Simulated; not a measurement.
# BiF3-type PaOs3

Method: PBEsol, scalar-relativistic; collinear spin; PAW, 420 eV, 8×8×8 k-mesh, Gaussian smearing of 0.05 eV. The datasets are the program's generated set soft_2.

```xyz
4
Lattice="0.0000 3.2244 3.2244 3.2244 0.0000 3.2244 3.2244 3.2244 0.0000" Properties=species:S:1:pos:R:3 pbc="T T T"
Pa    0.0000    0.0000    0.0000
Os    3.2244    3.2244    3.2244
Os    1.6122    1.6122    1.6122
Os    4.8366    4.8366    4.8366
```

This is a trial structure made by placing the elements on a prototype's sites, so it needn't be the stable form.

Magnetic state: non-magnetic, site spin moments none.

Task: Which orbitals carry the states at the Fermi level, and how many states are there?

Result: Within 0.1 eV of it: Os 5d 75 %, Pa 5f 15 % (shares among the projected shells; no valence p shell of Os is among them; no valence p shell of Pa is among them). The density of states at the Fermi level is about 8.2 states/eV per cell, averaged over 0.3 eV.

Density of states (tetrahedra, averaged over 0.4 eV; states/eV per cell of 4 atoms; energy in eV from the Fermi level; projections on Löwdin-orthogonalised atomic orbitals, summed over sites):

```csv
E,total,Os 5d up,Os 5d down,Pa 5f up,Pa 5f down,Pa 6d up
-5.65,2.7,0.8,0.8,0.0,0.0,0.3
-5.25,4.2,1.3,1.3,0.0,0.0,0.4
-4.85,3.4,1.1,1.1,0.1,0.1,0.3
-4.45,4.4,1.7,1.7,0.1,0.1,0.2
-4.05,7.7,3.1,3.1,0.1,0.1,0.5
-3.65,4.9,1.8,1.8,0.1,0.1,0.3
-3.25,5.3,2.0,2.0,0.1,0.1,0.4
-2.85,6.6,2.4,2.4,0.3,0.3,0.3
-2.45,3.7,1.4,1.4,0.1,0.1,0.2
-2.05,4.0,1.5,1.5,0.2,0.2,0.2
-1.65,3.0,1.1,1.1,0.1,0.1,0.1
-1.25,2.1,0.8,0.8,0.1,0.1,0.1
-0.85,1.6,0.6,0.6,0.1,0.1,0.0
-0.45,7.7,2.8,2.8,0.5,0.5,0.3
-0.05,7.8,2.9,2.9,0.6,0.6,0.3
0.35,7.7,2.4,2.4,0.8,0.8,0.3
0.75,2.6,0.5,0.5,0.5,0.5,0.1
1.15,5.7,0.8,0.8,1.6,1.6,0.3
1.55,7.2,0.5,0.5,2.7,2.7,0.2
1.95,7.5,0.7,0.7,2.5,2.5,0.3
2.35,7.3,0.7,0.7,2.5,2.5,0.2
2.75,8.3,0.9,0.9,2.6,2.6,0.3
3.15,3.9,0.6,0.6,0.9,0.9,0.3
3.55,2.5,0.5,0.5,0.4,0.4,0.3
3.95,1.3,0.2,0.2,0.1,0.1,0.2
4.35,1.4,0.3,0.3,0.1,0.1,0.3
4.75,1.3,0.2,0.2,0.1,0.1,0.3
5.15,3.1,0.4,0.4,0.1,0.1,0.9
```

With 61 valence electrons in the calculation's cell and no magnetic order, the bands, two electrons each, can't all be full or empty: band theory demands a metal. (Only strong correlation, outside this picture, could make a Mott insulator of it.)

Spin–orbit coupling, which matters for such heavy elements, is left out. The starting moments died out; a magnetic state reached from other starts isn't excluded.

The run behind this (4 atoms in its input, 2 SCF iterations) took 19 s of wall time on 4 threads (processor not recorded). The program was a development build.
